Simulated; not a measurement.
Relaxed hypothetical YSi (rock salt):

```
CELL_PARAMETERS angstrom
      0.00000     5.74332     5.74332
      2.87166     0.00000     2.87166
      2.87166     2.87166     0.00000
ATOMIC_POSITIONS crystal
  Si 0.00000 0.00000 0.00000
  Si 0.50000 0.00000 0.00000
  Y  0.25000 0.50000 0.50000
  Y  0.75000 0.50000 0.50000
```

The atoms are displaced by Q × the pattern below (from a DFPT mode at L = (0.5, 0.0, 0.0), largest move 1; Q in Å), at fixed cell. (q is in reciprocal vectors of the primitive cell; the cell shown is doubled to hold the pattern.)

```json
[
 {"atom": "Y3", "x": "-0.577", "y": "0.577", "z": "0.577"},
 {"atom": "Y4", "x": "0.577", "y": "-0.577", "z": "-0.577"}
]
```

Atoms not listed stay in place.

Level of theory: PBEsol (plane waves to 420 eV, PAW, scalar-relativistic). k mesh 7×14×14 (Γ-centred), Fermi-Dirac smearing 0.05 eV. E stands for the smeared free energy. With partly filled bands, energies and forces of such displacements shift with the k mesh and the smearing. YSi is run without spin polarisation. YSi was placed on the rocksalt prototype; in this space group it isn't among the measured cells at hand, so it is a hypothetical phase, unless it forms under other conditions. YSi was relaxed with its symmetry unable to fall. The zero of ΔE is the undisplaced structure. The last digit holds for this mesh only.

```
Q (Å)    ΔE (meV/cell)
-------  -------------
-0.1000           70.3
-0.0833           48.5
-0.0667       withheld
-0.0500           17.4
-0.0333            7.7
-0.0167            1.9
0.0000             0.0
0.0167             1.9
0.0333             7.7
0.0500            17.4
0.0667        withheld
0.0833            48.5
0.1000            70.3
```

**Question.** Fit an even polynomial form (powers 2, 4) to the given rows and predict ΔE at Q = -0.0667.

**Answer.** Least squares on the 11 given rows: ΔE = (6918)·Q² + (11070)·Q⁴, in meV/cell with Q in Å; root-mean-square residual 0.03 meV/cell. At -0.0667 the fit gives 31.0 meV/cell; the calculation gives 31.0 meV/cell, the same to the digits shown. The quadratic term alone would give 30.8 meV/cell.

(A displaced cell: forces are minus the slopes of the energy, force constants its curvatures, and phonons follow from these.)
